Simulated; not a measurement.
Q: CsCl (rock salt, Fm-3m) is relaxed with DFT-LDA with PAW potentials. What lattice parameters of the conventional cell result?

A: a = 6.737 Å.

Q: Is it a metal or does it have a gap at this level?

A: A gap of 4.73 eV, indirect.

The first step of the workflow began from a Materials Project structure, measured or hypothetical; the Crystallography Open Database files this formula in space group No. 225, but the cells were not matched. It is not the phase usual at ambient conditions (space group No. 221). The LDA relaxation kept the symmetry of its start; whether a distortion lowers the energy is not shown. Spin–orbit coupling is left out wherever it is not named.

Potentials: the earlier of the program's two PAW sets. The files were generated under PBE; for other functionals the program regenerates the frozen cores, and for LDA and PBEsol the local potential too.
